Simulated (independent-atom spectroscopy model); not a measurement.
Calculated for a thin film: kinematic factor at the mean atomic weight, Rutherford cross section in the laboratory frame with L'Ecuyer screening, area = atoms × cross section. Energy loss, isotope splitting and nuclear resonances are left out, resolution is ideal, and atoms about as light as the ion give no peak. Conditions: 1.5 MeV ⁴He ions, scattering angle 150°.

Question: Which composition gives this spectrum?

```
energy (keV)  relative intensity
         577                 2.5
        1317                35.2
        1397               100.0
```

In this model the signal per atom, relative to the largest, is 0.00850 for the peak at 577, 0.352 for the peak at 1317, 1.00 for the peak at 1397.

A. In₂Bi₃O₂
B. In₂Bi₂O
C. InBiO₃
D. In₂Bi₃O₃

Answer: C. Assignments: 577 O, 1317 In, 1397 Bi. Intensity over signal per atom gives O 2.5/0.00850 ≈ 300, In 35.2/0.352 ≈ 100, Bi 100.0/1.00 ≈ 100, in the ratio 3 : 1 : 1.
